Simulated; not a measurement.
The cell whose phonons are given is a generated cell of B: the first start was made by placing the elements on the sites of a structure type, and the end was not matched to a known phase here, so it may be hypothetical.

Phonons of a relaxed structure of B by density-functional perturbation theory (low response-accuracy setting, no LO–TO term) at Γ and zone-boundary points with q components 0 or ½ of the primitive reciprocal vectors. Computed with r2SCAN (plane waves to 500 eV, PAW, scalar-relativistic). Γ-centred k-mesh 24×24×24, Fermi–Dirac smearing 0.05 eV. The values are rounded to 5 cm⁻¹; in metals and narrow-gap cells they move by 10 % and more with mesh and smearing.

```
CELL_PARAMETERS angstrom
      1.88597     0.00000     0.00000
      0.00000     1.88597     0.00000
      0.00000     0.00000     1.88597
ATOMIC_POSITIONS crystal
  B  0.00000 0.00000 0.00000
```

Space group Pm-3m (No. 221), simple cubic type.

Q: Is this structure dynamically stable at those wavevectors?

A: It is dynamically unstable: imaginary modes at M (½, ½, 0) (135i cm⁻¹).

Q: Give the phonon wavenumbers.

A: 
```json
[
 {"q": "Γ", "wavenumbers (cm⁻¹; i marks imaginary)": "0 (×3)"},
 {"q": "X (½, 0, 0)", "wavenumbers (cm⁻¹; i marks imaginary)": "305 (×2), 675"},
 {"q": "M (½, ½, 0)", "wavenumbers (cm⁻¹; i marks imaginary)": "135i, 575 (×2)"},
 {"q": "R (½, ½, ½)", "wavenumbers (cm⁻¹; i marks imaginary)": "560 (×3)"}
]
```

Q: The atoms are displaced along the most unstable mode at M (½, ½, 0) (largest move 0.15 Å) and cell and atoms are relaxed. What results?

A: The pattern moves B by 1.00 (largest amplitude of each element, relative to the largest of all) and lowers the symmetry to P4/nmm (No. 129) in a cell of 2 atoms. On relaxation it does not go back: it reaches I4/mmm (No. 139), 0.34 eV/atom below the parent; volume +7.8 %.

```cif
data_B2
_chemical_formula_sum 'B2'
_space_group_name_H-M_alt 'I4/mmm'
_space_group_IT_number 139
_space_group_name_Hall '-I 4 2'
_cell_length_a 2.99928
_cell_length_b 2.99928
_cell_length_c 1.60731
_cell_angle_alpha 90.000
_cell_angle_beta 90.000
_cell_angle_gamma 90.000
loop_
_atom_site_label
_atom_site_type_symbol
_atom_site_symmetry_multiplicity
_atom_site_Wyckoff_symbol
_atom_site_fract_x
_atom_site_fract_y
_atom_site_fract_z
_atom_site_occupancy
B1 B 2 a 0.00000 0.00000 0.00000 1
```
(The calculation used a cell of 1 atom; values per cell refer to that cell.)

No spin polarisation in the result. The relaxed primitive cell holds an odd number of electrons. A magnetic state may lie lower.
